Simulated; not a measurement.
**W: structures and their energies**

34 relaxations of W ended in 13 distinct structures. Level of theory: r2SCAN (plane waves to 500 eV, PAW, scalar-relativistic).

| # | space group | Pearson | type | E − E(lowest) (eV/atom) | V (Å³/atom) | coordination | runs ending here |
|---|---|---|---|---|---|---|---|
| 1 | Im-3m | cI2 | bcc (W type) | 0.00 | 15.93 | W 8 (cubic)+6 | 16 |
| 2 | Pm-3n | cP8 | A15 (β-W) | 0.11 | 16.15 | – | 2 |
| 3 | P6₃/mmc | hP4 | AFLOW prototype A_hP4_194_ac (A3', as in La) | 0.55 | 16.27 | – | 1 |
| 4 | Fm-3m | cF4 | fcc (Cu type) | 0.56 | 16.22 | W 12 (cuboctahedral) | 4 |
| 5 | P6₃/mmc | hP2 | hcp (Mg type) | 0.57 | 16.31 | W 12 (anticuboctahedral) | 3 |
| 6 | P6/mmm | hP4 | – | 0.58 | 16.49 | – | 1 |
| 7 | P6/mmm | hP3 | – | 0.61 | 16.30 | – | 1 |
| 8 | I-43m | cI8 | – | 1.07 | 17.36 | – | 1 |
| 9 | Pm-3m | cP1 | simple cubic type | 1.56 | 18.14 | W 6 (octahedral) | 1 |
| 10 | P6₃/mmc | hP4 | – | 1.74 | 20.05 | – | 1 |
| 11 | P6/mmm | hP3 | – | 1.86 | 20.74 | – | 1 |
| 12 | Ia-3 | cI16 | AFLOW prototype A_cI16_206_c (as in Si) | 2.30 | 21.04 | – | 1 |
| 13 | Fd-3m | cF8 | diamond type | 2.84 | 24.27 | W 4 (tetrahedral) | 1 |

Coordination numbers (neighbours up to the widest gap in distance over summed covalent radii, below 1.35; n+m marks a second, longer set). All are gapless at this level. Im-3m, cI2, bcc (W type) is the lowest among the structures calculated here.

W is taken in the cubic space group Im-3m (No. 229), the bcc (W type) structure, Pearson symbol cI2. Conventional cell: a = 3.170 Å, b = 3.170 Å, c = 3.170 Å, α = 90.00°, β = 90.00°, γ = 90.00°. W on 2a is coordinated by 8 W at 2.745 Å and 6 W at 3.170 Å. (Neighbours: up to the widest gap in distance over summed covalent radii, below 1.35, at either atom.)
(The calculation used a cell of 1 atom; values per cell refer to that cell.)

Probably no minimum, since a slightly shaken restart fell lower: P6₃/mmc, hP4, AFLOW prototype A_hP4_194_ac (A3', as in La) (by 0.55 eV/atom, to Im-3m); P6/mmm, hP3 (by 0.61 eV/atom, to Im-3m); Pm-3m, cP1, simple cubic type (by 1.56 eV/atom, to Im-3m). Each run could gain symmetry but not lose that of its start, so entries can be saddle points. From databases, or of a type measured for this composition: Im-3m, cI2, bcc (W type); Fm-3m, cF4, fcc (Cu type). Pm-3n, cP8 is the A15 structure of β-W, a known metastable phase; the others are generated cells (placed on structure types, drawn at random, substituted or restacked) that were not matched to a known phase here. Energies are at zero temperature and pressure, without zero-point motion. No spin polarisation in the result.
